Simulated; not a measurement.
CsHgCl$_{3}$ (cubic perovskite, Pm-3m) under volume change, plane-wave PAW PBE, scaled uniformly.

```tsv
V (Å³/atom)	E − E(relaxed) (meV/atom)	P (GPa)
28.604	26.8	3.35
29.547	11.2	2.02
30.490	2.6	0.92
31.433	0.0	0.00
32.376	2.3	-0.76
33.319	8.7	-1.39
34.262	18.4	-1.91
```

What does a third-order Birch–Murnaghan fit give for V₀, B₀ and B′?

V₀ = 31.44 Å³/atom, B₀ = 27.8 GPa, B′ = 5.2.

The workflow started from an entry of the Crystallography Open Database (COD), which files this formula under 2 space groups. Whether it is the stable phase at ambient conditions was not checked. Symmetry was held in the PBE relaxation; its stability against distortions is not shown here. Spin–orbit coupling is left out wherever it is not named.

Potentials: the later of the program's two PAW sets.
